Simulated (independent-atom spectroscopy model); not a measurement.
## X-ray reflectivity of InSb / Ag / SnO₂ / Cr / Al₂O₃

Model calculation of the specular X-ray reflectivity by Parratt recursion with Névot-Croce roughness and Henke factors; no beam divergence or background; θ is the grazing angle of incidence, not 2θ. Photon energy 10000 eV; layers from the top.

```tsv
layer	density (g/cm³)	thickness (nm)	roughness of its top (nm)
InSb	4.97	45.6	0.6
Ag	9.61	31.6	0.75
SnO₂	6.55	6.72	0.15
Cr	6.68	22.3	0.64
Al₂O₃	3.95	substrate	0.98
```

(θ (°), log₁₀ R): (0.060, -0.02), (0.070, -0.02), (0.080, -0.02), (0.090, -0.03), (0.100, -0.03), (0.110, -0.03), (0.120, -0.04), (0.130, -0.04), (0.140, -0.05), (0.150, -0.05), (0.160, -0.06), (0.170, -0.06), (0.180, -0.07), (0.190, -0.08), (0.200, -0.10), (0.210, -0.12), (0.220, -0.15), (0.230, -0.20), (0.240, -0.34), (0.250, -0.61), (0.260, -0.52), (0.270, -0.93), (0.280, -1.43), (0.290, -0.61), (0.300, -0.62), (0.310, -1.11), (0.320, -1.34), (0.330, -0.73), (0.340, -0.74), (0.350, -1.19), (0.360, -2.12), (0.370, -2.06), (0.380, -1.25), (0.390, -1.26), (0.400, -1.58), (0.410, -1.75), (0.420, -2.36), (0.430, -3.01), (0.440, -1.82), (0.450, -1.54), (0.460, -1.75), (0.470, -2.30), (0.480, -2.30), (0.490, -2.91), (0.500, -2.83), (0.510, -2.09), (0.520, -1.95), (0.530, -2.00), (0.540, -2.37), (0.550, -3.57)

The reflectivity stays below one half from 0.24° on. Away from its ends the grid shows 6 minima deeper than 0.02 in log₁₀ R, and log₁₀ R is -3.6 at 0.55°. Above the critical angle this step would barely resolve the fastest fringes.
